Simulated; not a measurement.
**FrCl in the zincblende structure**

Method: PBEsol, scalar-relativistic; no spin polarisation; PAW, 600 eV, 6×6×6 k-mesh, Gaussian smearing of 0.05 eV. The datasets are the program's generated set soft_2.

```yaml
crystal:
  lattice:
    - [0.00000, 3.90647, 3.90647]
    - [3.90647, 0.00000, 3.90647]
    - [3.90647, 3.90647, 0.00000]
  atoms:
    - { symbol: Fr, position: [0.00000, 0.00000, 0.00000] }
    - { symbol: Cl, position: [0.25000, 0.25000, 0.25000] }
```

The cell came from substitution into a structure type; whether the compound takes it is for experiment to say.

The run above is the reference. The same cell was run again with other input settings; several of them aren't fit for production, so the rows show the settings' effect and aren't properties of the material.

```tsv
keys changed	outcome	ΔE (meV/atom)	P (GPa)	gap on the mesh (eV)	cell moment (μB)	largest force component (eV/Å)	SCF iterations	rough core-seconds	new warnings
none (reference)	converged	0.0	0.0	4.05	–	0.000	–	–	–
kpoints.mp_grid.grid: [6, 6, 6] → [3, 3, 3]	converged	0.2	0.0	4.10	–	0.000	7	2.8	–
hamiltonian.xc: "pbesol" → "rpbe"; scf.mixing.preconditioner: "resta"	converged	–	1.3	4.08	–	0.000	8	5	–
scf.lower_state_search: "full"; hamiltonian.xc: "pbesol" → "pbe"	converged	–	0.6	4.00	–	0.000	10	110	–
hamiltonian.dispersion: "d3bjatm"; scf.lower_state_search: "off"	converged	–	-0.4	4.05	–	0.000	7	5	–
scf.eigensolver.kind: "davidson"	converged	0.0	0.0	4.05	–	0.000	8	5	–
basis.ecutrho_ratio: 5 → 6; basis.xc_grid: 2	converged	0.0	0.0	4.05	–	0.000	7	5	–
```

These changes also left energy (to 0.1 meV/atom), pressure, gap, moment and forces as in the reference: kpoints.mp_grid.grid: [6, 6, 6] → [4, 4, 4]; scf.occupations.width: 0.05 → null; scf.occupations.method: "gaussian" → "tetrahedron_uncorrected".

ΔE is the energy with the smearing extrapolated to zero. It is left out where the change alters the Hamiltonian or the spin treatment. The varied runs start from atomic densities (corrected by the program's trained start where that serves), with the default search for lower states unless a row changes it.

(1) What happens with these changes: scf.occupations.width: 0.05 → 0.3; hamiltonian.dispersion: "d3bj"?

(2) What happens with these changes: scf.n_extra_bands: 4; hamiltonian.pseudopotentials: {"kind": "paw", "source": "jth"}?

Answers:

(1) outcome converged, P (GPa) -0.4, gap on the mesh (eV) 4.05, largest force component (eV/Å) 0.000, SCF iterations 7, rough core-seconds 5.

(2) outcome refused, SCF iterations 0, rough core-seconds 0.1. Message: inconsistent input (hamiltonian.pseudopotentials.source, hamiltonian.xc, hamiltonian.pseudopotentials.xc_functional): this build's library has no table of `source: jth` for `kind: paw` and the PBEsol files: it has one for `kind: paw` and the PBE files, or for `kind: paw` and the LDA files. Leave `source` out

Changing scf.eigensolver.kind only steers the path to self-consistency, so the energy stays within 0.5 meV/atom.

The pair part of a dispersion correction pulls inward (a three-body part mostly pushes out), and in metals and ionic crystals with large ions it often overbinds.

Of the reference: Kohn–Sham gaps of semilocal functionals lie under measured ones, often by a third or more. Spin–orbit coupling, which matters for such heavy elements, is left out. The program warned that the potential is rough where the density is thin (voids or gaps), so long spacings are poorly fixed.
